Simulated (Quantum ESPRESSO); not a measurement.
# Quadrupole interaction in Ca₃PN (changed cell)

```yaml
crystal:
  lattice:
    - [4.75878, 0.00000, 0.00000]
    - [0.00000, 4.75878, 0.00000]
    - [0.00000, 0.00000, 4.61743]
  atoms:
    - { symbol: Ca, position: [0.50000, 0.00000, 0.50000] }
    - { symbol: Ca, position: [0.00000, 0.50000, 0.50000] }
    - { symbol: Ca, position: [0.50000, 0.50000, 0.00000] }
    - { symbol: P, position: [0.00000, 0.00000, 0.00000] }
    - { symbol: N, position: [0.50000, 0.50000, 0.50000] }
```
The cell was made here from a computed Materials Project entry: strained by -2 % along the cube axis and by +1 % across it, atoms relaxed (PBE without dispersion, pw.x of a modified build of Quantum ESPRESSO, symmetry kept). The parent is Ca3PN in Pm-3m; whether this form has been observed was not checked. Stability against distortions was not tested.

Computed: field gradients by a PBE PAW density (pw.x of Quantum ESPRESSO, JTH datasets) with the all-electron reconstruction of Petrilli and co-workers, 25 Ha, k-mesh 5×5×5 through Γ.

```csv
site,site symmetry,Vzz (10²¹ V/m²),η_Q,∣C_Q∣ (MHz)
"Ca1 (atoms 1, 2)",mmm,-10.25,0.04,10.1 (⁴³Ca)
Ca2 (atom 3),4/mmm,-12.88,0.00,12.7 (⁴³Ca)
P (atom 4),4/mmm,-0.76,0.00,–
N (atom 5),4/mmm,-0.81,0.00,0.40 (¹⁴N)
```

Quadrupole moments taken as inputs (sizes, barn, from the tables of PySCF and pymatgen): ⁴³Ca 0.0408, ¹⁴N 0.0204.

Convention: |Vzz| is the largest principal value, η_Q = (Vxx − Vyy)/Vzz, |C_Q| = |eQVzz/h|. Cores are frozen. Against all-electron runs on small test molecules, this scheme's |Vzz| missed by under 1 % on N. Ca, P had no test against all-electron runs. Static lattice: thermal averaging is not included.
